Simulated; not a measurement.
Here is the system:

K$_{2}$PdBr$_{4}$ (space group P4/mmm)

```yaml
crystal:
  lattice:
    - [7.44952, 0.00000, 0.00000]
    - [0.00000, 7.44952, 0.00000]
    - [0.00000, 0.00000, 4.29500]
  atoms:
    - { symbol: K, position: [0.00000, 0.50000, 0.50000] }
    - { symbol: K, position: [0.50000, 0.00000, 0.50000] }
    - { symbol: Pd, position: [0.00000, 0.00000, 0.00000] }
    - { symbol: Br, position: [0.76654, 0.76654, 0.00000] }
    - { symbol: Br, position: [0.23346, 0.23346, 0.00000] }
    - { symbol: Br, position: [0.23346, 0.76654, 0.00000] }
    - { symbol: Br, position: [0.76654, 0.23346, 0.00000] }
```

Equation-of-state scan: isotropic scaling of the cell above, V₀ being its volume. The atoms relax within the cell's symmetry.

Calculation: r2SCAN (plane waves to 500 eV, PAW, scalar-relativistic). k mesh 5×5×8 (Γ-centred), Fermi-Dirac smearing 0.05 eV. Energies are smeared free energies. Stress and pressure are positive under compression. With the shape held, the modulus is that of even scaling; a crystal free to change shape is softer. K2PdBr4 is run without spin polarisation and with no Hubbard U. K2PdBr4 was relaxed with its symmetry unable to fall. ΔE is measured from the relaxed starting cell.

The scan covers V/V₀ from 0.840 to 1.160 in 11 points.

**Question.** What is the fitted pressure derivative B₀′?

**Answer.** 5.7.

**Question.** What bulk modulus at fixed cell shape B₀ follows from a third-order Birch-Murnaghan fit?

**Answer.** 12.9 GPa.

(A scan under strain: stresses follow from slopes of the energy per volume, elastic moduli from its curvatures.)
